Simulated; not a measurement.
SrAlGeH in space group P3m1 (No. 156; Sr on 1b, Al on 1a, Ge on 1c, H on 1a) under volume change, plane-wave PAW PBE, shape and atoms relaxed at each volume.

| V (Å³/atom) | E − E(relaxed) (meV/atom) | P (GPa) |
|---|---|---|
| 17.881 | 25.5 | 4.94 |
| 18.470 | 10.8 | 3.07 |
| 19.060 | 2.6 | 1.44 |
| 19.649 | 0.0 | 0.00 |
| 20.239 | … | … |
| 20.828 | 8.9 | -2.33 |
| 21.418 | … | … |

Q: What belongs in the gaps?

A: 
- 21.418, E − E(relaxed) (meV/atom): 19.3
- 21.418, P (GPa): -3.28
- 20.239, E − E(relaxed) (meV/atom): 2.3
- 20.239, P (GPa): -1.24

Q: What does a third-order Birch–Murnaghan fit give for V₀, B₀ and B′?

A: V₀ = 19.65 Å³/atom, B₀ = 44.4 GPa, B′ = 3.5.

The first step of the workflow began from a Materials Project structure, measured or hypothetical; the Crystallography Open Database copy checked does not list it. Its standing as an ambient phase is unchecked. The PBE relaxation kept the symmetry of its start; its stability against distortions is not shown here. Scalar-relativistic: spin–orbit coupling is off unless named, which matters more the heavier the elements.

Potentials: the later of the program's two PAW sets.
